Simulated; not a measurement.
Question: CdIn2O4 (spinel, Fd-3m) is relaxed with LDA in a plane-wave PAW code. What lattice parameters of the conventional cell result?

Answer: a = 9.093 Å.

Question: Give the free coordinates with the occupied sites.

Answer: In one choice of origin and axes:

| atom | site | symmetry | x | y | z |
|---|---|---|---|---|---|
| In | 16d | .-3m | 0.6250 | 0.6250 | 0.6250 |
| O | 32e | .3m | 0.3875 | 0.3875 | 0.3875 |
| Cd | 8a | -43m | 0.0000 | 0.0000 | 0.0000 |

Question: Is it a metal or does it have a gap at this level?

Answer: A gap of 1.07 eV, indirect.

Symmetry was held in the LDA relaxation. Spin–orbit coupling is left out wherever it is not named.

Potentials: the later of the program's two PAW sets.
